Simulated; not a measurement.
## AcAs in the WC-type structure

The computed numbers are results of r²SCAN, scalar-relativistic (no spin polarisation) in a plane-wave PAW code at 600 eV, Γ-centred 10×10×8 mesh, 0.05 eV Gaussian smearing. The datasets are the program's generated set soft_2.

```cif
data_structure
_symmetry_space_group_name_H-M 'P-6m2'
_symmetry_Int_Tables_number 187
_cell_length_a 4.3841
_cell_length_b 4.3841
_cell_length_c 4.0195
_cell_angle_alpha 90.000
_cell_angle_beta 90.000
_cell_angle_gamma 120.000
_cell_volume 66.90
loop_
_atom_site_label
_atom_site_type_symbol
_atom_site_symmetry_multiplicity
_atom_site_Wyckoff_symbol
_atom_site_fract_x
_atom_site_fract_y
_atom_site_fract_z
_atom_site_occupancy
Ac1 Ac 1 a 0.00000 0.00000 0.00000 1
As1 As 1 f 0.66667 0.33333 0.50000 1
```

The structure was built from a prototype; whether the compound forms in it isn't claimed.

The cell above was scaled in volume, and shape and atoms were relaxed at each volume within its symmetry. Energies are counted from the cell above.

Cell and atoms are those of this level's equilibrium.

```
V (Å³/atom)  ΔE (meV/atom)  P from the stress (GPa)
     32.114          10.19                     2.51
     32.783           2.47                     1.19
     33.452           0.00                     0.00
     34.121           2.30                    -1.09
     34.790           8.93                    -2.07
     35.793          26.10                    -3.38
```

Q: Do the energies and the pressures agree? Compare −ΔE/ΔV between neighbouring points (1 meV/Å³ = 0.1602 GPa) with the mean of their pressures.

A: 
```tsv
interval (Å³/atom)	−ΔE/ΔV (GPa)	mean P (GPa)
32.11 to 32.78	1.8	1.9
32.78 to 33.45	0.6	0.6
33.45 to 34.12	-0.6	-0.5
34.12 to 34.79	-1.6	-1.6
34.79 to 35.79	-2.7	-2.7
```
They differ by 0.02 GPa at most.

Q: What do the two routes give for V0, B0 and B0′?

A: A third-order Birch–Murnaghan fit of the energies: V0 = 33.45 Å³/atom, B0 = 57 GPa, B0′ = 3.9. A polynomial of P in ln V, with B = −dP/d ln V at P = 0: V0 = 33.45 Å³/atom, B0 = 57 GPa, B0′ = 3.8.

B0·V0 = 57.0 GPa × 33.45 Å³ = 11.91 eV/atom sets the scale: near the minimum ΔE ≈ ½ B0 V0 x², with x = V/V0 − 1, and a pressure of 0.6 GPa squeezes the volume by about 1 %. At the ends of the curve: x = −4.0 % predicts 9.5 meV/atom and the run gives 10.2; x = +7.0 % predicts 29.2 meV/atom and the run gives 26.1. Compression costs more and expansion less than the parabola says, since the crystal stiffens as it shrinks; B0′ measures that.

These numbers lack spin–orbit coupling.

Wall-clock times with 2 atoms in the input, where recorded: r2SCAN fixed-volume relaxation (5 runs), 55 to 69 s each; r2SCAN single point, 68 s. They ran on 2 threads of Arm Neoverse V2. Launch command: `dft run input.yaml --threads 2 --pin off --max-ram 3072MiB --backend cpu --events-out ev --progress --plain --runs-dir out`. Each time covers all that its run computed. The hosts were shared, and the program was a development build.
